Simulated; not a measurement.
MgZn$_{3}$O$_{4}$:
```cif
data_Mg8O32Zn24
_chemical_formula_sum 'Zn24 O32 Mg8'
_space_group_name_H-M_alt 'C2'
_space_group_IT_number 5
_space_group_name_Hall 'C 2y'
_cell_length_a 12.00385
_cell_length_b 6.92494
_cell_length_c 9.02679
_cell_angle_alpha 90.000
_cell_angle_beta 90.006
_cell_angle_gamma 90.000
loop_
_atom_site_label
_atom_site_type_symbol
_atom_site_symmetry_multiplicity
_atom_site_Wyckoff_symbol
_atom_site_fract_x
_atom_site_fract_y
_atom_site_fract_z
_atom_site_occupancy
Zn1 Zn 4 c 0.41753 0.24800 0.37530 1
Zn2 Zn 4 c 0.33302 0.50181 0.12471 1
O1 O 4 c 0.41617 0.25179 0.12507 1
O2 O 4 c 0.16692 0.00030 0.13520 1
Zn3 Zn 4 c 0.08458 0.75071 0.12531 1
Mg1 Mg 4 c 0.33312 0.49895 0.62506 1
O3 O 4 c 0.08324 0.74915 0.37505 1
O4 O 4 c 0.16608 0.00182 0.61471 1
Zn4 Zn 4 c 0.16546 0.49995 0.37495 1
O5 O 4 c 0.16820 0.50085 0.12509 1
Zn5 Zn 4 c 0.33258 0.99858 0.12488 1
O6 O 4 c 0.16568 0.49776 0.62483 1
Zn6 Zn 4 c 0.08258 0.25133 0.62516 1
O7 O 4 c 0.08377 0.24871 0.88544 1
Mg2 Mg 4 c 0.08372 0.25056 0.12495 1
O8 O 4 c 0.08215 0.24971 0.36450 1
```
(The calculation used a cell of 32 atoms; values per cell refer to that cell.)

Relaxed at zero pressure with plane-wave PAW PBE.

Task: The volume is lowered by 6 % and shape and atoms relax at that volume. What pressure results, and how do the axes share the change?

Result: 9.0 GPa; a -1.4 %, b -1.4 %, c -3.3 %; the energy rises by 19 meV/atom.

Task: The gap sampled on the k-mesh is 1.33 eV before. And after?

Result: 1.45 eV.

Task: Give the new structure.

Result: 
Space group C2 (No. 5); a = 11.834 Å, b = 6.827 Å, c = 8.730 Å, α = 90.00°, β = 90.02°, γ = 90.00°

```json
[
 {"atom": "Zn", "site": "4c", "symmetry": "1", "x": "0.0826", "y": "0.2517", "z": "0.3749"},
 {"atom": "Zn", "site": "4c", "symmetry": "1", "x": "0.1669", "y": "0.9981", "z": "0.1251"},
 {"atom": "O", "site": "4c", "symmetry": "1", "x": "0.0837", "y": "0.2486", "z": "0.1250"},
 {"atom": "O", "site": "4c", "symmetry": "1", "x": "0.3334", "y": "0.4987", "z": "0.1334"},
 {"atom": "Zn", "site": "4c", "symmetry": "1", "x": "0.0845", "y": "0.2492", "z": "0.8751"},
 {"atom": "Mg", "site": "4c", "symmetry": "1", "x": "0.1669", "y": "0.0010", "z": "0.6247"},
 {"atom": "O", "site": "4c", "symmetry": "1", "x": "0.0836", "y": "0.2500", "z": "0.6249"},
 {"atom": "O", "site": "4c", "symmetry": "1", "x": "0.3338", "y": "0.4986", "z": "0.6169"},
 {"atom": "Zn", "site": "4c", "symmetry": "1", "x": "0.3344", "y": "0.0003", "z": "0.3749"},
 {"atom": "O", "site": "4c", "symmetry": "1", "x": "0.3323", "y": "0.0000", "z": "0.1251"},
 {"atom": "Zn", "site": "4c", "symmetry": "1", "x": "0.1674", "y": "0.5014", "z": "0.1249"},
 {"atom": "O", "site": "4c", "symmetry": "1", "x": "0.3336", "y": "0.0020", "z": "0.6249"},
 {"atom": "Zn", "site": "4c", "symmetry": "1", "x": "0.0825", "y": "0.7489", "z": "0.3749"},
 {"atom": "O", "site": "4c", "symmetry": "1", "x": "0.0830", "y": "0.7509", "z": "0.1166"},
 {"atom": "Mg", "site": "4c", "symmetry": "1", "x": "0.4163", "y": "0.2493", "z": "0.1250"},
 {"atom": "O", "site": "4c", "symmetry": "1", "x": "0.4173", "y": "0.2513", "z": "0.3666"}
]
```

The phase is kept; no other phase was compared at this pressure.

The start of the workflow was typed in or built on a structure type; neither database checked (COD, Materials Project) lists it. Whether it is the stable phase at ambient conditions was not checked. The PBE relaxation kept the symmetry of its start; its stability against distortions is not shown here.

Potentials: the later of the program's two PAW sets.
